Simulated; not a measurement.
**Fields on a plane of KNbO3 (cubic perovskite)**

```xyz
5
Lattice="4.0264 0.0000 0.0000 0.0000 4.0264 0.0000 0.0000 0.0000 4.0264" Properties=species:S:1:pos:R:3 pbc="T T T"
K      0.0000     0.0000     0.0000
Nb     2.0132     2.0132     2.0132
O      0.0000     2.0132     2.0132
O      2.0132     2.0132     0.0000
O      2.0132     0.0000     2.0132
```

The slice is a {100} plane (indices of the conventional cell) through the point (0.000, 0.000, 0.000) (fractional), spanned by u = [100] and v = [010] in vectors of this cell: u (4.03 Å) and v (4.03 Å, at 90° to u). It covers one period; positions are fractions (u, v).

Atoms on it: K at (0.00, 0.00); O at (0.50, 0.50).

All values below come from PBE (plane waves to 420 eV, PAW, scalar-relativistic). k mesh 8×8×8. Near the nuclei the fields are pseudised (PAW); where an atom keeps semicore shells as valence, they peak there. KNbO3 is run without spin polarisation. KNbO3 was relaxed with its symmetry unable to fall. This is a high-temperature form of KNbO3.

```
|                                                |
|                                                |
|                                                |
|                                                |
|                                                |
|                                                |
|                  ....::::::....                |
|                ..::--======--::..              |
|              ..::==**%%%%%%**==::..            |
|              ..--**@@@@@@@@@@**--..            |
|              ::==%%@@##==##@@%%==::            |
|              ::==%%@@==  ==@@%%==::            |
|              ::==%%@@##==##@@%%==::            |
|              ..--**@@@@@@@@@@**--..            |
|              ..::==**%%%%%%**==::..            |
|                ..::--======--::..              |
|                  ....::::::....                |
|                                                |
|                                                |
|                                                |
|                                                |
|                                                |
|                                                |
|                                                |
```
Scale: ten equal steps from 0.000 (start of ' ') to 0.076 (end of '@'), in the order ' .:-=+*#%@'. Values: density of the lowest conduction band (whole band as if filled, smooth part) in e/Å³. The map has 24 points along u (two characters each, u = 0 at the left) and 24 along v (v = 0 in the bottom row). 

```
|xxxxx004678999876400xxxx|
|xxxxx014678999876410xxxx|
|xxxx00257899999875200xxx|
|xxx0014678999998764100xx|
|000014678999999987641000|
|001246788998889988764210|
|344567888888888888876544|
|6667788877xxxxx778887766|
|777889987xxxxxxx78998877|
|88899998xxxxxxxxx8999988|
|99999988xxxxxxxxx8899999|
|99999988xxxxxxxxx8899999|
|99999988xxxxxxxxx8899999|
|88899998xxxxxxxxx8999988|
|777889987xxxxxxx78998877|
|6667788877xxxxx778887766|
|344567888888888888876544|
|001246788998889988764210|
|000014678999999987641000|
|xxx0014678999998764100xx|
|xxxx00257899999875200xxx|
|xxxxx014678999876410xxxx|
|xxxxx004678999876400xxxx|
|xxxxx003678999876300xxxx|
```
Scale: ten equal steps from 1.00 (start of '0') to 9.71 (end of '9'), in the order '0123456789'. Values: electrostatic potential energy of an electron, from the cell's mean, in eV. The map has 24 points along u (one character each, u = 0 at the left) and 24 along v (v = 0 in the bottom row). Points within 0.8 Å of a nucleus are blanked (x), as the pseudised field means little there. Values under 1 eV are set to 1. The zero, the cell's mean, hangs on the PAW cores.

- Element round which the density of the highest valence band (whole band, smooth part) is largest on this plane = O
- Element round which the density of the lowest conduction band (whole band as if filled, smooth part) is largest on this plane = O
